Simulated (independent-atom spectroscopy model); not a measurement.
**Ion backscattering of Y₈Rh₅C₁₂**

Material: Y₈Rh₅C₁₂, density 6.126 g/cm³ (from a DFT-relaxed cell). Simulated ion backscattering from a thin film (Rutherford cross sections with L'Ecuyer screening, mean atomic weights, no energy loss or resonances); ideal resolution, and atoms about as light as the ion give no peak.

Input settings:

```yaml
task: "rbs"
elements: ["Y", "Rh", "C"]
counts: [8, 5, 12]
density: 6.126   # g/cm^3
ion: "He"
ion_energy: 2.0   # MeV
scattering_angle: 165   # deg
```

Conditions: 2 MeV ⁴He ions, scattering angle 165°.

| energy (keV) | assignment | relative intensity | kinematic factor | cross section (b/sr) |
| --- | --- | --- | --- | --- |
| 512 | C | 2.9 | 0.2559 | 0.0384 |
| 1675 | Y | 100.0 | 0.8377 | 2.02 |
| 1716 | Rh | 83.2 | 0.8581 | 2.69 |
